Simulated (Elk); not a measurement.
## Momentum density of SrCa (R-3m)

```
CELL_PARAMETERS angstrom
2.06737 1.19360 6.73499
-2.06737 1.19360 6.73499
0.00000 -2.38720 6.73499
ATOMIC_POSITIONS crystal
Sr 0.50000 0.50000 0.50000
Ca 0.00000 0.00000 0.00000
```

Level of theory, where no other is named: LDA, all-electron APW+lo in Elk 11.2.3 with local patches, scalar-relativistic. k mesh 8×8×8, Fermi-Dirac smearing of 0.054 eV, RKmax 7.5. Cell and positions are as listed in the database, not relaxed. This phase needn't be the one found at ambient conditions.

The momentum density of the 20 electrons in bands (cores left out) is summed up to 8 bohr⁻¹ and integrated over planes: J(p) = ∬ ρ(p) d²p⊥, in electrons a cell per bohr⁻¹, impulse approximation, no correlation correction.

Problem. What are the directional profiles (Cartesian directions)?

Solution. 

```json
{"p (bohr⁻¹)": "0.00", "J[x]": "10.721", "J[y]": "10.970", "J[z]": "10.944"}
{"p (bohr⁻¹)": "0.25", "J[x]": "9.961", "J[y]": "9.825", "J[z]": "9.835"}
{"p (bohr⁻¹)": "0.50", "J[x]": "7.006", "J[y]": "6.953", "J[z]": "6.866"}
{"p (bohr⁻¹)": "0.75", "J[x]": "5.047", "J[y]": "5.102", "J[z]": "5.092"}
{"p (bohr⁻¹)": "1.00", "J[x]": "3.729", "J[y]": "3.696", "J[z]": "3.710"}
{"p (bohr⁻¹)": "1.25", "J[x]": "2.506", "J[y]": "2.505", "J[z]": "2.506"}
{"p (bohr⁻¹)": "1.50", "J[x]": "1.612", "J[y]": "1.627", "J[z]": "1.622"}
{"p (bohr⁻¹)": "1.75", "J[x]": "1.026", "J[y]": "1.019", "J[z]": "1.009"}
{"p (bohr⁻¹)": "2.00", "J[x]": "0.651", "J[y]": "0.646", "J[z]": "0.640"}
{"p (bohr⁻¹)": "2.25", "J[x]": "0.421", "J[y]": "0.423", "J[z]": "0.423"}
{"p (bohr⁻¹)": "2.50", "J[x]": "0.298", "J[y]": "0.301", "J[z]": "0.300"}
{"p (bohr⁻¹)": "2.75", "J[x]": "0.234", "J[y]": "0.230", "J[z]": "0.229"}
{"p (bohr⁻¹)": "3.00", "J[x]": "0.188", "J[y]": "0.188", "J[z]": "0.188"}
{"p (bohr⁻¹)": "3.25", "J[x]": "0.160", "J[y]": "0.162", "J[z]": "0.161"}
{"p (bohr⁻¹)": "3.50", "J[x]": "0.143", "J[y]": "0.141", "J[z]": "0.141"}
{"p (bohr⁻¹)": "3.75", "J[x]": "0.124", "J[y]": "0.124", "J[z]": "0.124"}
{"p (bohr⁻¹)": "4.00", "J[x]": "0.107", "J[y]": "0.108", "J[z]": "0.109"}
```

Problem. How many electrons have |p| along the first direction under 4 bohr⁻¹?

Solution. Twice the area under J[x] is 19.26 (the cutoff trims the planes, and the coarse grid in p adds an error of a per cent or so) of 20; the rest lies at higher momentum, in the tails that orthogonality to the cores and any tightly bound shells give, or beyond the cutoff.

Known limits: this read-out of Elk was held against a second program or published values on a few crystals only; anisotropy of a metal carries mesh noise.

Time and hardware: the Elk run behind this (2 atoms in its input, one SCF iteration) needed 10 min of wall time on one thread of Arm Neoverse N1. Command: `OMP_NUM_THREADS=1 elk`. The host was shared with other jobs.
